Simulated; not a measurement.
## Two states of FeF$_{3}$

```xyz
8
Lattice="0.0000 3.9430 3.9430 3.9430 0.0000 3.9430 3.9430 3.9430 0.0000" Properties=species:S:1:pos:R:3 pbc="T T T"
Fe    0.0000    0.0000    0.0000
Fe    3.9430    3.9430    3.9430
F     1.9715    3.9430    3.9430
F     5.9144    3.9430    3.9430
F     3.9430    1.9715    3.9430
F     3.9430    5.9144    3.9430
F     3.9430    3.9430    1.9715
F     3.9430    3.9430    5.9144
```

Single point with PBEsol. Cutoff 420 eV, PAW datasets, 5×5×5 Γ-centred k mesh, fermi-dirac filling (width 0.1 eV).

State A: Fe1 down, Fe2 up (collinear spin). State B: Fe1 down, Fe2 down (collinear spin).

Q: Compare the two self-consistent states.

A: State A is lower by 72.3 meV an atom at zero smearing; in free energy at this smearing B lies +68.9 meV an atom from A.

| state | free energy (meV/atom) | largest moment in a small sphere (μB) | net moment (μB/cell) | gap on mesh (eV) | pressure (GPa) | largest force (eV/Å) |
| --- | --- | --- | --- | --- | --- | --- |
| A | 0.0 | 3.83 | 0.00 | 1.95 | -7.0 | 0.00 |
| B | 68.9 | 3.90 | 9.78 | metal | -5.7 | 0.00 |

Origin: a known structure type with other elements, at an estimated volume, so it need not be a known compound. Caveats: gaps of Fe, Co and Ni magnets come out low on these datasets; semilocal functionals often miss the gap of such magnets.

Of two timed runs behind this (inputs of 8 atoms), the shorter needed 56 s of wall time and the longer 4.3 min, on one thread (processor not recorded). The program was a development build.
